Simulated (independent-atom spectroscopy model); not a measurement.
# Li₂CO₃: microprobe k-ratios

Material: Li₂CO₃, density 2.099 g/cm³ (from a cell in the Crystallography Open Database). k-ratios are calculated against notional pure-element standards by Monte Carlo with 8000 tracks; absorption is included, secondary fluorescence is not, and H to Be give no line. Absorption of lines under 1 keV comes from tables that are poor there, so their k-ratios are uncertain by tens of per cent; lines near an edge of the matrix are ill-defined too.

Beam 15 keV at normal incidence, take-off angle 40°.

```
line  mass share (%)  k-ratio  k / mass fraction  escaping fraction  mean depth (nm)
C Kα            16.3   0.0746               0.46               0.19             1100
O Kα            65.0    0.383               0.59               0.40             1100
```

Run: 0.44 s of CPU time on 1 thread of Intel(R) Xeon(R) Processor @ 2.60GHz (shared host), peak memory 0.87 GiB. The time includes the standards where they had not yet been cached.
